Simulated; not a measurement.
Formation energies at 0 K from LDA (plane waves, PAW), against the elements in the same set-up, with no fitted corrections:

```
phase                                                     ΔH_f (eV/atom)
--------------------------------------------------------  --------------
TaSi2, P6_422 (Ta on 3c, Si on 6i)                                -0.569
Ta5Si3, I4/mcm (Si on 4a, Ta on 16l, Si on 8h, Ta on 4c)          -0.655
```

Is Ta2Si, I4/mcm (Ta on 8h, Si on 4a) stable against these phases and the elements? Estimate its formation energy too.

Its ΔH_f is -0.584 eV/atom. The lowest competing mixture is 0.89 Ta5Si3 + 0.11 Ta (fractions of atoms) at -0.583 eV/atom, so it lies 2 meV/atom below it and comes out just stable within this set. That is a near tie: k-mesh, smearing or spin–orbit coupling could shift so small a margin. The full set behind this holds at least three quarters of the ordered compounds of these elements in the selection from the Crystallography Open Database that was checked; others could change the result.

Standing as an ambient phase not checked: Ta2Si, I4/mcm (Ta on 8h, Si on 4a); TaSi2, P6_422 (Ta on 3c, Si on 6i); Ta5Si3, I4/mcm (Si on 4a, Ta on 16l, Si on 8h, Ta on 4c). All cells were relaxed under the symmetry of their starts (and spin orders); stability against distortions was not tested throughout. Rows with no word on spin ran without spin polarisation. Spin–orbit coupling is left out wherever it is not named.

Potentials: the later of the program's two PAW sets.

Formation energies count from the lowest solids of the elements computed at the same level, not from gases.
